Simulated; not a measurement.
MoSe (CsCl type), relaxed with PBE (plane waves, PAW): a = b = c = 3.1459 Å, α = β = γ = 90.00°.

| Property | Value |
|---|---|
| ΔH_f (eV/atom) | 0.10 |
| B₀ by P(V) fit (GPa) | 182 |

Task: The same phase is relaxed and computed with PBEsol in the same code. What are the cell and these values now?

Result: a = b = c = 3.1069 Å, α = β = γ = 90.00°.

- ΔH_f (eV/atom): -0.02
- B₀ by P(V) fit (GPa): 205

Constructed cells (a structure type filled with these elements, in neither database checked): MoSe, CsCl type. All cells were relaxed under the symmetry of their starts (and spin orders); stability against distortions was not tested throughout. Named crystals with no word on spin ran without spin polarisation. Scalar-relativistic: spin–orbit coupling is off unless named, which matters more the heavier the elements.

Potentials: the earlier of the program's two PAW sets. The files were generated under PBE; for other functionals the program regenerates the frozen cores, and for LDA and PBEsol the local potential too.

The program is a plane-wave DFT code.

Formation energies count from the lowest solids of the elements computed at the same level, not from gases.
